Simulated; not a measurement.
An input:

Input:
```yaml
crystal:
  lattice:
    - [4.6771645747, 0.0, 0.0]
    - [-2.3385822873, 4.0505433393, 0.0]
    - [0.0, 0.0, 28.0]
  periodic: [true, true, false]
  atoms:
    - { symbol: In, position: [0.3333333333, 0.6666666667, 0.5135550634] }
    - { symbol: Sb, position: [0.6666666667, 0.3333333333, 0.4864449366] }
kpoints:
  mp_grid: { grid: [12, 12, 1] }
basis: { xc_grid: 2 }
hamiltonian:
  xc: pbe
  pseudopotentials: { kind: paw }
scf:
  occupations: { method: fixed }
output:
  optics: { e_range: [0.0, 10.0], de: 0.05, sigma: 0.1, bands: { spectra_wanted_up_to: 8 eV } }
```

**Question.** How many symmetry operations and irreducible k-points will the run report?

**Answer.** 6 operations, 19 of 144 k-points.

**Question.** With a cutoff of 420 eV, how many plane waves at Γ?

**Answer.** 10383.

It took roughly 3 core-minutes on shared server cores.

Space group P3m1 (buckled honeycomb). The layer was typed in or built on a layer type; whether it exists free-standing was not checked. Symmetry was held in the PBE relaxation; whether a distortion lowers the energy is not shown. Scalar-relativistic: spin–orbit coupling is off unless named, which matters more the heavier the elements.

Potentials: the later of the program's two PAW sets.

The program is a plane-wave DFT code.
